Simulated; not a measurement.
## TiTc under compression and expansion

```
Ti Tc
1.0
     3.09447    0.00000    0.00000
     0.00000    3.09447    0.00000
     0.00000    0.00000    3.09447
Ti Tc
1 1
Direct
  0.50000 0.50000 0.50000
  0.00000 0.00000 0.00000
```

The cell is the one relaxed in the Materials Project (mp-11573), not relaxed further here; entries there can be hypothetical.

Spin polarisation is left out, and whether a magnetic state lies lower isn't shown here.

All numbers below come from an electronic-structure code, DFT, PBEsol, all-electron LAPW, scalar-relativistic.

For LAPW: a Γ-centred 11×11×11 k mesh, Fermi–Dirac smearing of 0.05 eV, basis error target 1 meV/atom, no spin polarisation.

The cell above is scaled evenly, with fractional coordinates and shape held.

```csv
V/V(cell),V (Å³/atom),"P, LAPW (GPa)"
0.9600,14.223,?
0.9800,14.520,?
1.0000,14.816,-5.31
1.0200,15.112,-9.05
1.0400,15.409,-12.41
```

Fill in "P, LAPW (GPa)" for the row "0.9600".

3.48.

What belongs in the row "0.9800", column "P, LAPW (GPa)"?

-1.15.

What do Birch–Murnaghan fits to the pressures give?

LAPW: V0 = 14.44 Å³/atom, B0 = 220 GPa, B0′ = 4.2.

Timing: 5 timed runs behind this (inputs of 2 atoms) took 22 to 36 s of wall time each (median 27 s), on one thread (processor not recorded). The program was a development build.
